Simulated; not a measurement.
Consider the following.

ZrS:
```yaml
crystal:
  lattice:
    - [3.60076, 0.00000, 0.00000]
    - [0.00000, 3.60076, 0.00000]
    - [0.00000, 0.00000, 5.55536]
  atoms:
    - { symbol: Zr, position: [0.00000, 0.50000, 0.81389] }
    - { symbol: Zr, position: [0.50000, 0.00000, 0.18611] }
    - { symbol: S, position: [0.00000, 0.50000, 0.29610] }
    - { symbol: S, position: [0.50000, 0.00000, 0.70390] }
```

This is the r²SCAN-relaxed structure.

### Question
All from plane-wave PAW r²SCAN, unless another level is named. Estimate the electronic character.

### Answer
metallic (no gap).

### Question
And the density of states at the Fermi level?

### Answer
0.70 states/eV per atom (mean over ±0.08 eV).

### Question
Give the formation energy from the elements (no fitted shifts).

### Answer
-1670 meV/atom.

Space group P4/nmm. The workflow started from a Materials Project entry (that database holds measured and hypothetical structures alike); the Crystallography Open Database files this formula in space group No. 129, but the cells were not matched. Whether it is the stable phase at ambient conditions was not checked. The cell was relaxed with r²SCAN under the symmetry of its start; whether a distortion lowers the energy is not shown. No spin polarisation was allowed. The references are the lowest solids computed at this level, not always the standard phases. Spin–orbit coupling is left out wherever it is not named.

Potentials: the later of the program's two PAW sets.
